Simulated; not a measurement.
The relaxed structure here is a generated cell of MoSe2: the first start was made by placing the elements on the sites of a structure type, and the end was not matched to a known phase here, so it may be hypothetical. Known forms of MoSe2 include space group No. 194.

A relaxed structure of MoSe2. Space group Pa-3 (No. 205), AFLOW prototype AB2_cP12_205_a_c (C2, as in FeS2). Calculation: PBEsol (plane waves to 420 eV, PAW, scalar-relativistic).

```cif
data_Mo4Se8
_chemical_formula_sum 'Mo4 Se8'
_space_group_name_H-M_alt 'P 1'
_space_group_IT_number 1
_cell_length_a 6.18703
_cell_length_b 6.18703
_cell_length_c 6.18703
_cell_angle_alpha 90.000
_cell_angle_beta 90.000
_cell_angle_gamma 90.000
loop_
_space_group_symop_operation_xyz
  'x, y, z'
loop_
_atom_site_label
_atom_site_type_symbol
_atom_site_fract_x
_atom_site_fract_y
_atom_site_fract_z
_atom_site_occupancy
Mo1 Mo 0.00000 0.00000 0.00000 1
Mo2 Mo 0.50000 0.50000 0.00000 1
Mo3 Mo 0.00000 0.50000 0.50000 1
Mo4 Mo 0.50000 0.00000 0.50000 1
Se1 Se 0.36957 0.36957 0.36957 1
Se2 Se 0.86957 0.13043 0.63043 1
Se3 Se 0.63043 0.86957 0.13043 1
Se4 Se 0.13043 0.63043 0.86957 1
Se5 Se 0.63043 0.63043 0.63043 1
Se6 Se 0.13043 0.86957 0.36957 1
Se7 Se 0.36957 0.13043 0.86957 1
Se8 Se 0.86957 0.36957 0.13043 1
```

Volume per atom: 19.74 Å³
Density: 7.12 g/cm³
Band gap: zero (metallic)
Density of states at the Fermi level: about 0.52 states/eV/atom (0.05 eV Fermi–Dirac broadening, 6×6×6 k-mesh)
Magnetic moment: net 0.61 μB/atom, ferromagnetic
Shortest distances: Mo–Se 2.56 Å; Se–Se 2.80 Å
k-mesh: 6×6×6

Spin state reached: ferromagnetic (net 0.61 μB/atom); other spin orders were not run from this start.

The run could not lose the symmetry of its start, so the end can be a saddle point.
